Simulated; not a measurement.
ZnSnO3:
```yaml
crystal:
  lattice:
    - [2.61269, 1.50844, 4.62093]
    - [-2.61269, 1.50844, 4.62093]
    - [0.00000, -3.01688, 4.62093]
  atoms:
    - { symbol: Zn, position: [0.71532, 0.71532, 0.71532] }
    - { symbol: Zn, position: [0.21532, 0.21532, 0.21532] }
    - { symbol: Sn, position: [0.99754, 0.99754, 0.99754] }
    - { symbol: Sn, position: [0.49754, 0.49754, 0.49754] }
    - { symbol: O, position: [0.39520, 0.78970, 0.10364] }
    - { symbol: O, position: [0.78970, 0.10364, 0.39520] }
    - { symbol: O, position: [0.10364, 0.39520, 0.78970] }
    - { symbol: O, position: [0.60364, 0.28970, 0.89520] }
    - { symbol: O, position: [0.89520, 0.60364, 0.28970] }
    - { symbol: O, position: [0.28970, 0.89520, 0.60364] }
```

Relaxed with LDA.

Problem. Decompose the optical modes at the zone centre into irreducible representations, and say which are infrared and Raman allowed.

Solution. Point group 3m: Γ_opt = 4A1 + 5A2 + 9E. Infrared: A1, E. Raman: A1, E.

Problem. Assign frequencies (DFPT, the unnamed program at the LDA level (PAW); without the LO–TO term).

Solution. A2 115, A1 141, E 151, E 194, E 221, A1 232, E 251, A2 267, E 299, A2 391, E 415, A1 473, E 480, E 528, A2 537, A1 585, E 647, A2 689 cm⁻¹.

Space group R3c. The LDA relaxation kept the symmetry of its start. Spin–orbit coupling is left out wherever it is not named.

Potentials: the later of the program's two PAW sets.
